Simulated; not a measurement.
Input:

Input:
```yaml
crystal:
  lattice:
    - [4.2403619867, 0.0, 0.0]
    - [-2.1201809933, 3.6722612017, 0.0]
    - [0.0, 0.0, 4.9887139265]
  atoms:
    - { symbol: Sr, position: [0.3333333333, 0.6666666667, 0.0001906613] }
    - { symbol: Al, position: [0.0, 0.0, 0.4577615065] }
    - { symbol: Ge, position: [0.6666666667, 0.3333333333, 0.5601586907] }
    - { symbol: H, position: [0.0, 0.0, 0.1110891415] }
kpoints:
  mp_grid: { grid: [8, 8, 6] }
hamiltonian:
  xc: r2scan
  pseudopotentials: { kind: paw }
scf:
  occupations: { method: gaussian, width: 0.01 }
relax:
  f_tol: 0.01
  max_steps: 60
  cell: { stress_tol: 0.015 }
output: { eigenvalues: true }
```

Output (shortened):

```
Pseudopotential: Sr, paw, valence charge 10
Pseudopotential: Al, paw, valence charge 3
Pseudopotential: Ge, paw, valence charge 14
Pseudopotential: H, paw, valence charge 1
Functional definition: r2SCAN
Crystal: 4 atoms, lattice volume = 77.683 Å³
Basis set: ecut = 500 eV, 1969 PW (Γ), exchange–correlation on 128×128×160 points (64 copies of the dense FFT grid, shifted against one another)
Bands: 18, of which v1, the nominal top of the filled ones, is band 14 counted from 1 (13 counted from 0)
Symmetry: 6 space group operations
Space group: P3m1 (ITA 156), of the structure as read, at distance tolerance 4.3e-5 Å
k-points: 50 of 384 (time reversal used)
SCF iter   1: F=—  HF=-8416.782889 eV  |F-HF|=—  |Δ(HF+E_count)|=         —  Δρ=5.09e-3  dr2=3.00e-2  dr2_τ=1.54e-2  ethr=1.77e-3  ⟨swp⟩=7.7  Hψ=5746  notcnv=0
preconditioner: auto → Resta (q_TF=auto, 2.302 Å⁻¹)
SCF iter   2: F=—  HF=-8416.838219 eV  |F-HF|=—  |Δ(HF+E_count)|=   5.53e-2  Δρ=2.87e-3  dr2=8.25e-3  dr2_τ=1.74e-4  ethr=1.07e-4  ⟨swp⟩=3.0  Hψ=2309  notcnv=0
SCF iter   3: F=—  HF=-8416.837588 eV  |F-HF|=—  |Δ(HF+E_count)|=   6.30e-4  Δρ=1.36e-3  dr2=1.74e-3  dr2_τ=6.62e-5  ethr=2.95e-5  ⟨swp⟩=3.7  Hψ=1798  notcnv=0
SCF iter   4: F=—  HF=-8416.837620 eV  |F-HF|=—  |Δ(HF+E_count)|=   3.13e-5  Δρ=3.13e-4  dr2=7.60e-5  dr2_τ=2.67e-6  ethr=6.22e-6  ⟨swp⟩=3.1  Hψ=1499  notcnv=0
SCF iter   5: F=—  HF=-8416.837643 eV  |F-HF|=—  |Δ(HF+E_count)|=   2.30e-5  Δρ=8.35e-5  dr2=5.99e-6  dr2_τ=3.93e-7  ethr=2.71e-7  ⟨swp⟩=3.0  Hψ=1581  notcnv=0
SCF iter   6: F=—  HF=-8416.837646 eV  |F-HF|=—  |Δ(HF+E_count)|=   2.85e-6  Δρ=1.55e-5  dr2=1.86e-7  dr2_τ=1.05e-8  ethr=2.14e-8  ⟨swp⟩=3.0  Hψ=1594  notcnv=0
SCF iter   7: F=-8416.837646 eV  HF=-8416.837646 eV  |F-HF|=4.43e-9  |Δ(HF+E_count)|=   1.17e-7  Δρ=3.02e-6  dr2=9.65e-9  dr2_τ=4.19e-10  ethr=3.57e-10  ⟨swp⟩=6.2  Hψ=4399  notcnv=0
SCF 1 converged in 7 iterations: F = -8416.837646 eV  dr2 = 9.65e-9
relax step   1: F+E_penalty+E_count = -8416.83764569 eV  Δ(F+E_penalty+E_count) = +0.000e0 eV  max|allowed force component| = 1.783e-3 eV/Å  Δτ_max = 0.0000 Å  P = +0.002 GPa  Ω = 77.683 Å³  (7 SCF iters, dr2 threshold 1.00e-7 eV, accepted)
Crystal: 4 atoms, lattice volume = 77.699 Å³
iter 1 solved again at ethr=7.25e-9 eV; its pass at ethr=3.10e-3 eV (dr2=2.03e-6 eV) is discarded
SCF iter   1: F=—  HF=-8416.837642 eV  |F-HF|=—  |Δ(HF+E_count)|=         —  Δρ=2.91e-5  dr2=1.33e-6  dr2_τ=1.95e-6  ethr=7.25e-9  ⟨swp⟩=3.0  Hψ=6217  notcnv=0
preconditioner: auto → Resta (q_TF=auto, 2.302 Å⁻¹)
SCF iter   2: F=—  HF=-8416.837645 eV  |F-HF|=—  |Δ(HF+E_count)|=   3.08e-6  Δρ=1.75e-5  dr2=4.43e-7  dr2_τ=2.64e-9  ethr=4.74e-9  ⟨swp⟩=2.0  Hψ=1600  notcnv=0
SCF iter   3: F=—  HF=-8416.837645 eV  |F-HF|=—  |Δ(HF+E_count)|=   7.67e-8  Δρ=4.32e-6  dr2=1.40e-8  dr2_τ=7.26e-10  ethr=1.58e-9  ⟨swp⟩=2.3  Hψ=1242  notcnv=0
SCF iter   4: F=—  HF=-8416.837645 eV  |F-HF|=—  |Δ(HF+E_count)|=   5.86e-9  Δρ=2.08e-6  dr2=4.06e-9  dr2_τ=1.01e-10  ethr=5.00e-11  ⟨swp⟩=2.0  Hψ=1550  notcnv=0
SCF iter   5: F=-8416.837645 eV  HF=-8416.837645 eV  |F-HF|=9.64e-11  |Δ(HF+E_count)|=   1.49e-9  Δρ=6.45e-7  dr2=4.73e-10  dr2_τ=1.67e-11  ethr=4.51e-12  ⟨swp⟩=5.0  Hψ=3446  notcnv=0
SCF 2 converged in 5 iterations: F = -8416.837645 eV  dr2 = 4.73e-10
relax step   2: F+E_penalty+E_count = -8416.83764529 eV  Δ(F+E_penalty+E_count) = +4.085e-7 eV  max|allowed force component| = 1.729e-3 eV/Å  Δτ_max = 0.0005 Å  P =  0.000 GPa  Ω = 77.699 Å³  energy of the carried Pulay correction = -2.493e-6 eV  (5 SCF …
Crystal: 4 atoms, lattice volume = 77.699 Å³
iter 1 solved again at ethr=7.77e-7 eV; its pass at ethr=3.10e-3 eV (dr2=2.18e-4 eV) is discarded
SCF iter   1: F=—  HF=-8416.837649 eV  |F-HF|=—  |Δ(HF+E_count)|=         —  Δρ=2.10e-6  dr2=2.56e-9  dr2_τ=8.78e-10  ethr=7.77e-7  ⟨swp⟩=3.3  Hψ=8674  notcnv=0
preconditioner: auto → Resta (q_TF=auto, 2.302 Å⁻¹)
SCF iter   2: F=—  HF=-8416.837649 eV  |F-HF|=—  |Δ(HF+E_count)|=   2.19e-7  Δρ=1.13e-6  dr2=7.90e-10  dr2_τ=6.80e-10  ethr=9.14e-12  ⟨swp⟩=4.7  Hψ=2705  notcnv=0
SCF iter   3: F=—  HF=-8416.837649 eV  |F-HF|=—  |Δ(HF+E_count)|=  1.60e-10  Δρ=7.32e-7  dr2=3.60e-10  dr2_τ=7.72e-11  ethr=2.82e-12  ⟨swp⟩=2.0  Hψ=1150  notcnv=0
SCF iter   4: F=—  HF=-8416.837649 eV  |F-HF|=—  |Δ(HF+E_count)|=  1.82e-11  Δρ=1.54e-7  dr2=2.88e-11  dr2_τ=6.58e-12  ethr=1.29e-12  ⟨swp⟩=2.0  Hψ=1347  notcnv=0
SCF iter   5: F=—  HF=-8416.837649 eV  |F-HF|=—  |Δ(HF+E_count)|=  2.18e-11  Δρ=2.75e-7  dr2=3.72e-11  dr2_τ=1.32e-11  ethr=1.00e-12  ⟨swp⟩=2.0  Hψ=1550  notcnv=0
SCF iter   6: F=—  HF=-8416.837649 eV  |F-HF|=—  |Δ(HF+E_count)|=  9.09e-12  Δρ=1.18e-7  dr2=7.47e-12  dr2_τ=2.34e-12  ethr=1.00e-12  ⟨swp⟩=1.0  Hψ=900  notcnv=0
SCF iter   7: F=-8416.837649 eV  HF=-8416.837649 eV  |F-HF|=0.00e0  |Δ(HF+E_count)|=  3.64e-12  Δρ=4.55e-8  dr2=1.13e-12  dr2_τ=2.68e-13  ethr=1.00e-12  ⟨swp⟩=5.8  Hψ=3965  notcnv=0
SCF 3 converged in 7 iterations: F = -8416.837649 eV  dr2 = 1.13e-12
relax step   3: F+E_penalty+E_count = -8416.83764851 eV  Δ(F+E_penalty+E_count) = -3.225e-6 eV  max|allowed force component| = 1.728e-3 eV/Å  Δτ_max = 0.0000 Å  P =  0.000 GPa  Ω = 77.699 Å³  stress off target by 5.37e-3 GPa  SCF on the basis re-selected at …
basis re-selected at this cell: Δ(F+E_penalty+E_count) = -3.225e-6 eV, ΔP = +0.000 GPa vs the last step
the relaxation is at rest under the 6 symmetry operations that the run kept from its start: a minimum is not shown …
SCF converged after 7 iterations
Free energy (F): -8416.837649 eV
Harris-Foulkes:  -8416.837649 eV  (|F-HF|=0.00e0)
Internal energy: -8416.837649 eV  (E = F + TS)
E sigma→0 (E₀):  -8416.837649 eV
Fermi energy:    7.933192 eV
--- Per-component energies (eV) ---
  E_band       = -251.490661
  E_kinetic    = 394.758828
  E_local      = -3311.239656  (includes V_loc(G=0)·N_el)
  E_nonlocal   = 632.127263
  E_hartree    = 1340.145019
  E_xc         = -279.524121
  E_vxc        = -290.340145  (∫ρ·V_xc dr)
  E_paw        = -5223.652306  (= ΣΔE_a)
  E_vpaw       = -371.934962  (= ΣTr[D̂ρ^β])
  E_aug_tail   = -0.000426  (compensation charges beyond the density's cutoff)
  E_vtau       = 14.848407  (kinetic-family band-sum trace: ∫τ·v_τ [+ j·A + Jᵃ·Aᵃ] dr)
  E_ewald      = -1968.160341
  E_core_change = -1.291910  (= ΣΔE_core)
  E_smearing   =  0.000000  (= −TS)
  E_closure    = 0.000000  (closes the sum)
  Σ components = -8416.837649   (vs F -8416.837649, Δ=0.00e0)
  [band-id]    e_kinetic+e_local+e_nonlocal+2·e_hartree+e_vxc+e_vpaw+e_augmentation_tail+e_vtau = -251.490653   (vs E_band -251.490661, Δ=8.60e-6)
--- Forces (eV/Å), atoms counted from 1 ---
  atom   1  Sr     0.00000000     0.00000000    -0.00169046
  atom   2  Al     0.00000000     0.00000000     0.00171627
  atom   3  Ge     0.00000000     0.00000000     0.00023154
  atom   4  H      0.00000000     0.00000000    -0.00030351
  max |Σ_I F_I| component: 4.62e-5 eV/Å
--- Stress (GPa, compression-positive) ---
        0.002143       0.000000       0.000000
        0.000000       0.002143       0.000000
        0.000000       0.000000      -0.005369
  P = ⅓ Tr σ = -0.0004 GPa (-0.004 kbar)
--- Band table (eV; the first three rows and the last of 50) ---
  k-point 0: bands = ["-28.9835", "-16.4565", "-16.4565", "-16.4073", "-16.4073", "-16.4034", "-10.4716", "-10.3057", "-10.3057", "-2.7577", "2.5777", "6.0592", "6.9748", "6.9748", "9.3032", "11.0156", "11.0156", "12.4023"]
  k-point 1: bands = ["-28.9833", "-16.4564", "-16.4564", "-16.4073", "-16.4073", "-16.4033", "-10.4866", "-10.3050", "-10.3050", "-2.6356", "2.2080", "6.4060", "7.0553", "7.0553", "9.4456", "10.5220", "10.5220", "11.9114"]
  k-point 2: bands = ["-28.9829", "-16.4564", "-16.4564", "-16.4075", "-16.4075", "-16.4031", "-10.5161", "-10.3036", "-10.3036", "-2.3577", "1.5447", "7.0581", "7.2389", "7.2389", "9.6520", "9.9836", "9.9836", "11.1020"]
  k-point 49: bands = ["-28.9690", "-16.4553", "-16.4531", "-16.4091", "-16.4081", "-16.3996", "-10.4857", "-10.4571", "-10.4150", "-0.7280", "1.2183", "3.4820", "4.6048", "6.2237", "10.3504", "11.5483", "12.8444", "12.9610"]
--- Relaxed structure (2 steps of the walk, 2 accepted, 1 SCFs on fresh bases) ---
  F+E_penalty+E_count = -8416.83764851 eV   max|allowed force component| = 1.728e-3 eV/Å   (the final SCF, on the basis selected at the relaxed cell)
  cell:  # Å, volume = 77.6988 Å³
    - [4.239885802652715, -2.886413162577192e-11, 0.0]
    - [-2.11994290130136, 3.6718488142566583, 0.0]
    - [0.0, 0.0, 4.990862355378095]
  atoms:
    - { symbol: Sr, position: [0.3333333333333332, 0.6666666666666667, 0.0002068460545817193] }
    - { symbol: Al, position: [0.0, 0.0, 0.45765632467908895] }
    - { symbol: Ge, position: [0.6666666666666666, 0.3333333333333333, 0.5602340627425918] }
    - { symbol: H, position: [0.0, 0.0, 0.1111027665237374] }
```

Cost: very roughly 60 core-seconds on shared cores.

The workflow started from a Materials Project entry (that database holds measured and hypothetical structures alike); the Crystallography Open Database copy checked does not list it. Whether it is the stable phase at ambient conditions was not checked. The cell was relaxed with r²SCAN under the symmetry of its start; its stability against distortions is not shown here. Spin–orbit coupling is left out wherever it is not named.

Potentials: the later of the program's two PAW sets.

The program is a plane-wave DFT code.
